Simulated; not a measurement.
LiTl:
```yaml
crystal:
  lattice:
    - [3.49951, 0.00000, 0.00000]
    - [0.00000, 3.49951, 0.00000]
    - [0.00000, 0.00000, 3.49951]
  atoms:
    - { symbol: Tl, position: [0.50000, 0.50000, 0.50000] }
    - { symbol: Li, position: [0.00000, 0.00000, 0.00000] }
```

Relaxed with PBE. Special points in fractions of this cell's reciprocal vectors: Γ (0.000, 0.000, 0.000); X (0.000, 0.500, 0.000); M (0.500, 0.500, 0.000); R (0.500, 0.500, 0.500).

### Question
List the band energies nearest the Fermi level at these points for PBE (plane waves, PAW).

### Answer
In eV from the Fermi level; about four levels below and three above (degenerate sets whole), none deeper than 8.9 eV; points with the same levels are listed once.

```json
[
 {"k": "Γ", "below": "–", "above": "3.49 3.49 3.49"},
 {"k": "X", "below": "-6.94 -3.16", "above": "6.46 6.46 7.45"},
 {"k": "M", "below": "-4.76 -1.84 -1.84", "above": "3.13 8.78 8.89"},
 {"k": "R", "below": "-2.75", "above": "0.78 0.78 0.78"}
]
```

Space group Pm-3m (CsCl type). The workflow started from an entry of the Crystallography Open Database (COD). Whether it is the stable phase at ambient conditions was not checked. Symmetry was held in the PBE relaxation; its stability against distortions is not shown here. Scalar-relativistic: spin–orbit coupling is off unless named, which matters more the heavier the elements.

Potentials: the later of the program's two PAW sets.
